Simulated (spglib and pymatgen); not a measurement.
Space group Pbcm (No. 57); a = 6.136 Å, b = 5.561 Å, c = 5.044 Å, α = β = γ = 90.00°

```
atom  site  symmetry       x       y       z
----  ----  --------  ------  ------  ------
Tl      4d       ..m  0.7439  0.0110  0.2500
F       4d       ..m  0.1371  0.0792  0.2500
```

Q: How many optical modes are there at Γ, of which symmetry, and which show in IR and Raman spectra?

A: Point group mmm, 8 atoms in the primitive cell, 24 modes. Γ = 4Ag + 4B1g + 2B2g + 2B3g + 2Au + 2B1u + 4B2u + 4B3u. Acoustic: B1u + B2u + B3u. IR active: B1u + 3B2u + 3B3u. Raman active: 4Ag + 4B1g + 2B2g + 2B3g. Silent: 2Au. (Labels as in phonopy's character tables, standard setting.)

Coordinates from mp-720 of the Materials Project (computed, not measured). By spglib and pymatgen, symprec 0.01 Å.
